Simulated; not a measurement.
CuNi3N:
```xyz
5
Lattice="3.7092 0.0000 0.0000 0.0000 3.7092 0.0000 0.0000 0.0000 3.7092" Properties=species:S:1:pos:R:3 pbc="T T T"
Cu     0.0000     0.0000     0.0000
Ni     0.0000     1.8546     1.8546
Ni     1.8546     0.0000     1.8546
Ni     1.8546     1.8546     0.0000
N      1.8546     1.8546     1.8546
```
The run is spin-polarised; directions of the spins, atom by atom: 0 ↑ ↑ ↑ ↑.

Relaxed with HSE06. Special points in fractions of this cell's reciprocal vectors: Γ (0.000, 0.000, 0.000); X (0.000, 0.500, 0.000); M (0.500, 0.500, 0.000); R (0.500, 0.500, 0.500).

Question: List the band energies nearest the Fermi level at these points for plane-wave PAW HSE06.

Answer: In eV from the Fermi level; about four levels below and three above (degenerate sets whole), none deeper than 8.9 eV; points with the same levels are listed once.

```json
[
 {"k": "Γ ↑", "below": "-1.92 -1.73 -1.73 -1.73", "above": "2.59 5.75 5.75 5.75"},
 {"k": "X ↑", "below": "-2.36 -2.10 -2.10 -1.74", "above": "2.91 3.71 7.13 7.13"},
 {"k": "M ↑", "below": "-1.47 -1.31 -1.31 -1.17", "above": "0.15 5.50 5.50"},
 {"k": "R ↑", "below": "-1.80 -1.80 -0.52 -0.52 -0.52", "above": "1.09 1.09 1.09"},
 {"k": "Γ ↓", "below": "-1.05 -0.25 -0.25 -0.25", "above": "3.17 5.82 5.82 5.82"},
 {"k": "X ↓", "below": "-1.80 -1.62 -1.51 -0.27", "above": "0.04 0.04 3.36"},
 {"k": "M ↓", "below": "-2.06 -2.06 -1.89 -1.44 -0.96", "above": "0.23 0.46 0.46"},
 {"k": "R ↓", "below": "-0.66 -0.66 -0.66 -0.61 -0.61 -0.61", "above": "2.55 2.55 2.55"}
]
```

Space group Pm-3m (anti-perovskite). The workflow started from a Materials Project entry (that database holds measured and hypothetical structures alike); the Crystallography Open Database copy checked does not list it. Whether it is the stable phase at ambient conditions was not checked. The HSE06 relaxation kept the symmetry of its start; its stability against distortions is not shown here. Spin order of the final state: ferromagnetic, the only order run, not a proven ground state. Other orbital occupations within this spin state were not tried. The hybrid run found no gap, on a 7×7×7 k-mesh. Hybrids such as HSE06 tend to exaggerate the moments and exchange splitting of itinerant metals.

Potentials: the later of the program's two PAW sets.
